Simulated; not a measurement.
Mg₂NF in space group I4_1/amd (No. 141; Mg on 8e, N on 4a, F on 4b) under volume change, PBEsol (plane waves, PAW), shape and atoms relaxed at each volume.

| V (Å³/atom) | E − E(relaxed) (meV/atom) | P (GPa) | gap on the k-mesh (eV) |
|---|---|---|---|
| 9.998 | 32.0 | 11.08 | 2.53 |
| 10.328 | 13.6 | 6.90 | 2.42 |
| 10.657 | 3.2 | 3.22 | 2.30 |
| 10.987 | 0.0 | 0.01 | 2.19 |
| 11.316 | 3.0 | -2.83 | 2.08 |
| 11.646 | 11.4 | -5.30 | 1.97 |
| 11.976 | 24.5 | -7.46 | 1.85 |

**Question.** What does a third-order Birch–Murnaghan fit give for V₀, B₀ and B′?

**Answer.** V₀ = 10.99 Å³/atom, B₀ = 100 GPa, B′ = 3.4.

**Question.** How does the gap respond to pressure near equilibrium?

**Answer.** dE_g/d ln V ≈ -3.8 eV, so dE_g/dP = −(dE_g/d ln V)/B₀ ≈ 38 meV/GPa (for the gap sampled on this mesh).

The workflow started from a Materials Project entry (that database holds measured and hypothetical structures alike); the Crystallography Open Database files this formula in space group No. 141, but the cells were not matched. Whether it is the stable phase at ambient conditions was not checked. Symmetry was held in the PBEsol relaxation; its stability against distortions is not shown here.

Potentials: the later of the program's two PAW sets.
